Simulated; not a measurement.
The relaxed structure here is a generated cell of Y2Si: the first start was made by a random draw of sites in a space group, and the end was not matched to a known phase here, so it may be hypothetical.

One stationary structure of Y₂Si. Space group P6/mmm (No. 191). Method: r2SCAN (plane waves to 500 eV, PAW, scalar-relativistic).

```xyz
3
Lattice="4.9942 0.0000 0.0000 -2.4971 4.3251 0.0000 0.0000 0.0000 3.1010" Properties=species:S:1:pos:R:3 pbc="T T T"
Si     0.0000     0.0000     0.0000
Y      0.0000     2.8834     1.5505
Y      2.4971     1.4417     1.5505
```

```json
{
 "volume_per_atom": "22.33 Å³",
 "band_gap": "no gap (metallic)",
 "Density of states at the Fermi level": "about 1.1 states/eV/atom (0.05 eV Fermi–Dirac broadening, 11×11×15 k-mesh)",
 "shortest_distances": "Y–Y 2.88 Å; Si–Si 3.10 Å; Si–Y 3.27 Å",
 "k-mesh": "11×11×15"
}
```

The calculation was run without spin polarisation, so magnetic order was not tested.

The run could not lose the symmetry of its start: the end is stationary, and may be a saddle point rather than a minimum.
